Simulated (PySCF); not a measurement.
A molecule has these computed properties:

* **dipole moment (B3LYP/def2-TZVPD, PySCF; gas phase, geometry B3LYP-D3(BJ)/def2-TZVPD)**: 0.00 D
* **highest occupied level (B3LYP/def2-TZVPD, PySCF; gas phase, geometry B3LYP-D3(BJ)/def2-TZVPD)**: -8.00 eV
* **orbital gap (B3LYP/def2-TZVPD, PySCF; gas phase, geometry B3LYP-D3(BJ)/def2-TZVPD)**: 5.79 eV
* **orbital gap (ωB97X/def2-TZVPD, PySCF; gas phase, geometry B3LYP-D3(BJ)/def2-TZVPD)**: 10.42 eV
* **dipole moment (ωB97X/def2-TZVPD, PySCF; gas phase, geometry B3LYP-D3(BJ)/def2-TZVPD)**: 0.00 D
* **mean static polarisability (B3LYP/def2-TZVPD, PySCF; gas phase, geometry B3LYP-D3(BJ)/def2-TZVPD)**: 42.4 bohr³
* **mean static polarisability (ωB97X/def2-TZVPD, PySCF; gas phase, geometry B3LYP-D3(BJ)/def2-TZVPD)**: 41.6 bohr³
* **highest occupied level (ωB97X/def2-TZVPD, PySCF; gas phase, geometry B3LYP-D3(BJ)/def2-TZVPD)**: -10.56 eV

Question: Identify it.
A. H3In (SMILES [InH3])
B. I2In+ (SMILES [I][In+][I])
C. Cl2In (SMILES [Cl][In][Cl], multiplicity 2)
D. C2H6In (SMILES [CH3][In][CH3], multiplicity 2)

Answer: A, H3In (SMILES [InH3]). The others differ: Cl2In (SMILES [Cl][In][Cl], multiplicity 2) has dipole moment 2.75 D (ωB97X/def2-TZVPD, PySCF; gas phase, geometry r2SCAN-D4/def2-TZVP) and mean static polarisability 71.1 bohr³ (ωB97X/def2-TZVPD, PySCF; gas phase, geometry r2SCAN-D4/def2-TZVP); I2In+ (SMILES [I][In+][I]) has mean static polarisability 105 bohr³ (B3LYP/def2-TZVPD, PySCF; gas phase, geometry PBE-D3(BJ)/def2-SVP) and highest occupied level -12.61 eV (B3LYP/def2-TZVPD, PySCF; gas phase, geometry PBE-D3(BJ)/def2-SVP); C2H6In (SMILES [CH3][In][CH3], multiplicity 2) has dipole moment 0.18 D (ωB97X/def2-TZVPD, PySCF; gas phase, geometry PBE0-D3(BJ)/def2-SVP) and mean static polarisability 79.2 bohr³ (ωB97X/def2-TZVPD, PySCF; gas phase, geometry PBE0-D3(BJ)/def2-SVP).
